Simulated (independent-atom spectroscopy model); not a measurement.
## X-ray reflectivity of NiO / AlAs / InP

Model calculation of the specular X-ray reflectivity by Parratt recursion with Névot-Croce roughness and Henke factors; no beam divergence or background; θ is the grazing angle of incidence, not 2θ. Photon energy 6930.3 eV; layers from the top.

```
layer  density (g/cm³)  thickness (nm)  roughness of its top (nm)
  NiO             6.38            1.59                       0.43
 AlAs             3.53            10.4                       0.11
  InP             4.81       substrate                       0.25
```

(θ (°), log₁₀ R): (0.100, -0.01), (0.150, -0.01), (0.200, -0.02), (0.250, -0.04), (0.300, -0.09), (0.350, -0.82), (0.400, -1.51), (0.450, -1.29), (0.500, -1.36), (0.550, -1.56), (0.600, -1.83), (0.650, -2.13), (0.700, -2.31), (0.750, -2.31), (0.800, -2.26), (0.850, -2.25), (0.900, -2.31), (0.950, -2.42), (1.000, -2.58), (1.050, -2.76), (1.100, -2.89), (1.150, -2.93), (1.200, -2.90), (1.250, -2.88), (1.300, -2.90), (1.350, -2.97), (1.400, -3.08), (1.450, -3.23), (1.500, -3.38), (1.550, -3.48), (1.600, -3.49), (1.650, -3.47), (1.700, -3.46), (1.750, -3.49), (1.800, -3.57), (1.850, -3.70), (1.900, -3.86), (1.950, -4.02), (2.000, -4.12), (2.050, -4.13), (2.100, -4.11), (2.150, -4.10), (2.200, -4.13), (2.250, -4.22), (2.300, -4.37), (2.350, -4.56), (2.400, -4.79), (2.450, -4.95), (2.500, -4.97), (2.550, -4.92)

The reflectivity stays below one half from 0.35° on. Away from its ends the grid shows 6 minima deeper than 0.02 in log₁₀ R, and log₁₀ R is -4.9 at 2.55°.
